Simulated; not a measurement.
The computed numbers are results of r²SCAN, scalar-relativistic (no spin polarisation) in a plane-wave PAW code at 600 eV, Γ-centred 10×10×8 mesh, 0.05 eV Gaussian smearing; PAW files: the program's generated set soft_2.

The calculation on XTe, where X is one element, gave:

- Space group: P-6m2 (No. 187)
- Conventional cell: a = 4.465 Å, b = 4.465 Å, c = 4.430 Å, α = 90.00°, β = 90.00°, γ = 120.00°
- Volume: 38.25 Å³/atom
- Band gap: zero (metallic)
- Density of states at the Fermi level: 1.6 states/(eV·atom)
- Bader charges: X 1.45; Te -1.45 e
- f electrons (orthogonalised atomic orbitals): X 0.39
- Formation energy from the elements (0 K, uncorrected): -1.64 eV/atom
- Bulk modulus (Birch–Murnaghan): 48 GPa
- Pressure derivative B0′: 4.0

Sites: X on 1a, Te on 1f.

Which element is X?
A. Pa
B. Ac
C. Th
D. Fr

B. X is Ac, so the compound is AcTe.

The cell came from substitution into a structure type; whether the compound takes it is for experiment to say.

No spin–orbit coupling, a notable omission for heavy elements. The cell is a metal with an odd number of electrons, and spin polarisation wasn't tried.

Wall time of the runs with 2 atoms in the input, where recorded: r2SCAN fixed-volume relaxation (5 runs), 48 to 68 s each; r2SCAN single point, 65 s. They ran on 2 threads (processor not recorded). Each time covers all that its run computed. The program was a development build.
